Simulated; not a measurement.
C:
```cif
data_C30
_chemical_formula_sum 'C30'
_space_group_name_H-M_alt 'R-3m :H'
_space_group_IT_number 166
_space_group_name_Hall '-R 3 2"'
_cell_length_a 2.50685
_cell_length_b 2.50685
_cell_length_c 30.94974
_cell_angle_alpha 90.000
_cell_angle_beta 90.000
_cell_angle_gamma 120.000
loop_
_atom_site_label
_atom_site_type_symbol
_atom_site_symmetry_multiplicity
_atom_site_Wyckoff_symbol
_atom_site_fract_x
_atom_site_fract_y
_atom_site_fract_z
_atom_site_occupancy
C1 C 6 c 0.00000 0.00000 0.42532 1
C2 C 6 c 0.00000 0.00000 0.15837 1
C3 C 6 c 0.00000 0.00000 0.10869 1
C4 C 6 c 0.00000 0.00000 0.02482 1
C5 C 6 c 0.00000 0.00000 0.37486 1
```
(The calculation used a cell of 10 atoms; values per cell refer to that cell.)

Relaxed with the unnamed program at the PBEsol level (PAW). Indices refer to the conventional cell of R-3m, a = b = 2.507 Å, c = 30.950 Å, α = β = 90.00°, γ = 120.00°.

Q: Simulate the powder diffraction pattern (Co Kα, λ = 1.79026 Å; lines above 1 %) up to 2θ = 90°.

A: Simulated powder pattern, Co Kα, λ = 1.79026 Å (kinematic, ideal powder, no thermal factors, no anomalous dispersion; the 30 strongest lines at most, above 1 %, up to 2θ = 90°):

```csv
2θ (°),d (Å),I/Imax (%),hkl
48.83,2.166,14,(1 0 -1 1)
49.21,2.150,47,(0 1 -1 2)
50.71,2.090,100,(1 0 -1 4)
51.42,2.063,91,(0 0 0 15)
51.82,2.049,43,(0 1 -1 5)
54.69,1.949,43,(1 0 -1 7)
56.43,1.893,18,(0 1 -1 8)
62.77,1.719,1.8,(0 1 -1 11)
67.84,1.604,3.1,(1 0 -1 13)
76.60,1.444,1.3,(1 0 -1 16)
79.83,1.395,6.6,(0 1 -1 17)
86.79,1.303,22,(1 0 -1 19)
```

The workflow started from a Materials Project entry (that database holds measured and hypothetical structures alike); the Crystallography Open Database files this formula in space group No. 166, but the cells were not matched. It is not the phase usual at ambient conditions (space group No. 194, 227). Symmetry was held in the PBEsol relaxation; whether a distortion lowers the energy is not shown.

Potentials: the later of the program's two PAW sets.
